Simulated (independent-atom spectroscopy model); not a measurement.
**Angle-resolved photoemission from 0.81 nm CaF₂ on SiC**

Calculated: angle-resolved photoelectron peak ratio of a uniform film on a substrate, with effective attenuation lengths from TPP-2M inelastic mean free paths (nominal band gaps) corrected for elastic scattering by the single-scattering albedo, Dirac-Hartree-Slater cross sections, magic-angle geometry in the dipole approximation. Angles are from the surface normal. Film CaF₂ (2.91 g/cm³) on SiC (3.21 g/cm³), photon energy 1486.7 eV, peaks F 1s (film) and C 1s (substrate).

Attenuation lengths: 2.16 nm for the film peak in the film, 3.07 nm for the substrate peak in the film and 2.32 nm in the substrate.

The ratio is R = R∞·[1 − exp(−d/(L_f cos θ))]/exp(−d/(L_s cos θ)), with L_f and L_s the first two lengths and R∞ = 3.874 the ratio of the bulk signals, which holds the third.

| emission angle (°) | film/substrate ratio |
| --- | --- |
| 0 | 1.58 |
| 10 | 1.60 |
| 20 | 1.69 |
| 30 | 1.85 |
| 40 | 2.12 |
| 45 | 2.32 |
| 50 | 2.58 |
| 55 | 2.95 |
